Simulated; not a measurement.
TaTe:
```
CELL_PARAMETERS angstrom
      3.37740     0.00000     0.00000
      0.00000     3.37740     0.00000
      0.00000     0.00000     3.37740
ATOMIC_POSITIONS crystal
  Ta 0.00000 0.00000 0.00000
  Te 0.50000 0.50000 0.50000
```

Relaxed with PBEsol. Special points in fractions of this cell's reciprocal vectors: Γ (0.000, 0.000, 0.000); X (0.000, 0.500, 0.000); M (0.500, 0.500, 0.000); R (0.500, 0.500, 0.500).

Task: List the band energies nearest the Fermi level at these points for PBEsol in a plane-wave PAW code.

Result: In eV from the Fermi level; about four levels below and three above (degenerate sets whole), none deeper than 8.9 eV; points with the same levels are listed once.

```json
[
 {"k": "Γ", "below": "-3.01 -3.01 -1.48 -1.48 -1.48", "above": "1.43 1.43 1.43"},
 {"k": "X", "below": "-3.10 -3.10 -2.15", "above": "1.62 2.84 4.33"},
 {"k": "M", "below": "-6.09 -6.09 -3.56 -0.34 -0.34", "above": "0.53 1.58 3.27"},
 {"k": "R", "below": "-6.99 -6.99 -6.99", "above": "1.55 1.55 1.55"}
]
```

Space group Pm-3m (CsCl type). The start of the workflow was typed in or built on a structure type; neither database checked (COD, Materials Project) lists it. Its standing as an ambient phase is unchecked. The cell was relaxed with PBEsol under the symmetry of its start; of distortions, only those at the zone centre were tested. No spin polarisation was allowed. With an odd number of electrons in the cell and no spin polarisation, the count alone makes it a metal. Scalar-relativistic: spin–orbit coupling is off unless named, which matters more the heavier the elements.

Potentials: the earlier of the program's two PAW sets. The files were generated under PBE; for other functionals the program regenerates the frozen cores, and for LDA and PBEsol the local potential too.
